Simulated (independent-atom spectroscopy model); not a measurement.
Mg₂B₂O₅: microprobe k-ratios

Material: Mg₂B₂O₅, density 2.93 g/cm³ (from a DFT-relaxed cell). Simulated microprobe data: single-scattering Monte Carlo (8000 tracks, Dirac elastic cross sections, Joy-Luo stopping), k-ratios against notional pure-element standards, absorption on the way out, no fluorescence or Coster-Kronig feeding. H to Be give no line. Absorption of lines under 1 keV comes from tables that are poor there, so their k-ratios are uncertain by tens of per cent; lines near an edge of the matrix are ill-defined too.

Input settings:

```yaml
task: "epma"
elements: ["Mg", "B", "O"]
counts: [2, 2, 5]
density: 2.93   # g/cm^3
beam_energy: 15.0   # keV
take_off_angle: 52.5   # deg
```

Beam 15 keV at normal incidence, take-off angle 52.5°.

| line | mass share (%) | k-ratio | k / mass fraction | escaping fraction | mean depth (nm) |
| --- | --- | --- | --- | --- | --- |
| Mg Kα | 32.4 | 0.238 | 0.74 | 0.69 | 690 |
| B Kα | 14.4 | 0.0228 | 0.16 | 0.05 | 760 |
| O Kα | 53.2 | 0.359 | 0.67 | 0.47 | 730 |

Run: 0.61 s of CPU time on 1 thread of Intel(R) Xeon(R) Processor @ 2.60GHz (shared host), peak memory 0.87 GiB. The time includes the standards where they had not yet been cached.
